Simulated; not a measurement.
Here is the system:

Re:
```yaml
crystal:
  lattice:
    - [0.00000, 2.79717, 2.79717]
    - [2.79717, 0.00000, 2.79717]
    - [2.79717, 2.79717, 0.00000]
  atoms:
    - { symbol: Re, position: [0.00000, 0.00000, 0.00000] }
    - { symbol: Re, position: [0.25000, 0.25000, 0.25000] }
```

This is the PBEsol-relaxed structure.

**Question.** All from plane-wave PAW PBEsol, unless another level is named. Predict the bulk modulus (Birch–Murnaghan fit).

**Answer.** 191 GPa.

**Question.** Predict the elastic constants (relaxed ions, GPa).

**Answer.** C11 = 210, C12 = 182, C44 = -62.1.

**Question.** Predict the highest zone-centre frequency.

**Answer.** 211 cm⁻¹.

Space group Fd-3m (diamond). The start of the workflow was typed in or built on a structure type; neither database checked (COD, Materials Project) lists it. It is not the phase usual at ambient conditions (space group No. 194). Symmetry was held in the PBEsol relaxation. At this level the phase is mechanically unstable. No spin polarisation was allowed. As this level gives no gap, shear constants depend on the k-mesh and smearing (Fermi–Dirac, 0.1 eV here). As this level gives no gap, phonon frequencies hold no LO–TO term and depend on the k-mesh and smearing (Fermi–Dirac, 0.1 eV here). Spin–orbit coupling is left out wherever it is not named.

Potentials: the earlier of the program's two PAW sets. The files were generated under PBE; for other functionals the program regenerates the frozen cores, and for LDA and PBEsol the local potential too.
